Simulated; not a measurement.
TiPbO$_{3}$:
```
TiPbO3
1.0
    3.91959     0.00000     0.00000
    0.00000     3.91959     0.00000
    0.00000     0.00000     3.91959
Ti Pb O
1 1 3
Cartesian
  1.95979   1.95979   1.95979
  0.00000   0.00000   0.00000
  1.95979   0.00000   1.95979
  0.00000   1.95979   1.95979
  1.95979   1.95979   0.00000
```

Relaxed with PBEsol (plane waves, PAW). Indices refer to the conventional cell of Pm-3m, a = b = c = 3.920 Å, α = β = γ = 90.00°.

Simulate the powder diffraction pattern (Mo Kα, λ = 0.71073 Å; lines above 1 %) up to 2θ = 45°.

Simulated powder pattern, Mo Kα, λ = 0.71073 Å (kinematic, ideal powder, no thermal factors, no anomalous dispersion; the 30 strongest lines at most, above 1 %, up to 2θ = 45°):

| 2θ (°) | d (Å) | I/Imax (%) | hkl |
|---|---|---|---|
| 10.40 | 3.920 | 38 | (100) |
| 14.73 | 2.772 | 100 | (110) |
| 18.07 | 2.263 | 31 | (111) |
| 20.89 | 1.960 | 32 | (200) |
| 23.39 | 1.753 | 23 | (210) |
| 25.66 | 1.600 | 46 | (211) |
| 29.72 | 1.386 | 22 | (220) |
| 31.57 | 1.307 | 13 | (221)+(300) |
| 33.32 | 1.239 | 21 | (310) |
| 35.00 | 1.182 | 13 | (311) |
| 36.61 | 1.131 | 7.3 | (222) |
| 38.16 | 1.087 | 6.1 | (320) |
| 39.66 | 1.048 | 24 | (321) |
| 42.53 | 0.980 | 3.3 | (400) |
| 43.90 | 0.951 | 7.9 | (410)+(322) |

This is a known high-temperature phase of the composition, computed here at zero pressure and temperature. The PBEsol relaxation kept the symmetry of its start. At this level the phase is dynamically unstable (imaginary phonons). No spin polarisation was allowed. Scalar-relativistic: spin–orbit coupling is off unless named, which matters more the heavier the elements.

Potentials: the earlier of the program's two PAW sets. The files were generated under PBE; for other functionals the program regenerates the frozen cores, and for LDA and PBEsol the local potential too.
